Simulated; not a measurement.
Ta$_{5}$Si$_{3}$:
```cif
data_Si12Ta20
_chemical_formula_sum 'Ta20 Si12'
_space_group_name_H-M_alt 'I4/mcm'
_space_group_IT_number 140
_space_group_name_Hall '-I 4 2c'
_cell_length_a 6.55718
_cell_length_b 6.55718
_cell_length_c 11.93382
_cell_angle_alpha 90.000
_cell_angle_beta 90.000
_cell_angle_gamma 90.000
loop_
_atom_site_label
_atom_site_type_symbol
_atom_site_symmetry_multiplicity
_atom_site_Wyckoff_symbol
_atom_site_fract_x
_atom_site_fract_y
_atom_site_fract_z
_atom_site_occupancy
Ta1 Ta 16 l 0.33530 0.16470 0.15023 1
Ta2 Ta 4 c 0.00000 0.00000 0.00000 1
Si1 Si 8 h 0.13013 0.36987 0.00000 1
Si2 Si 4 a 0.00000 0.00000 0.25000 1
```
(The calculation used a cell of 16 atoms; values per cell refer to that cell.)

This is the PBE-relaxed structure.

Question: All from the unnamed program at the PBE level (PAW), unless another level is named. Estimate the electronic character.

Answer: metallic (no gap).

Question: And the density of states at the Fermi level?

Answer: 0.36 states/eV per atom (mean over ±0.08 eV).

Question: And the formation energy from the elements (no fitted shifts)?

Answer: -0.62 eV/atom.

The first step of the workflow began from a Materials Project structure, measured or hypothetical; the Crystallography Open Database files this formula in space group No. 140, but the cells were not matched. Its standing as an ambient phase is unchecked. Symmetry was held in the PBE relaxation; its stability against distortions is not shown here. The run is not spin-polarised. The references are the lowest solids computed at this level, not always the standard phases. Spin–orbit coupling is left out wherever it is not named.

Potentials: the earlier of the program's two PAW sets.
